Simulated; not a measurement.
Consider the following.

TiC:
```xyz
2
Lattice="0.0000 2.1665 2.1665 2.1665 0.0000 2.1665 2.1665 2.1665 0.0000" Properties=species:S:1:pos:R:3 pbc="T T T"
C      0.0000     0.0000     0.0000
Ti     2.1665     2.1665     2.1665
```

This is the PBE-relaxed structure.

Task: All from PBE in a plane-wave PAW code, unless another level is named. Estimate the electronic character.

Result: metallic (no gap).

Task: Next, the density of states at the Fermi level?

Result: 0.14 states/eV per atom (mean over ±0.08 eV).

Task: Next, the formation energy from the elements (no fitted shifts)?

Result: -0.83 eV/atom.

Space group Fm-3m (rock salt). The PBE relaxation kept the symmetry of its start. No spin polarisation was allowed. The references are the lowest solids computed at this level, not always the standard phases.

Potentials: the later of the program's two PAW sets.
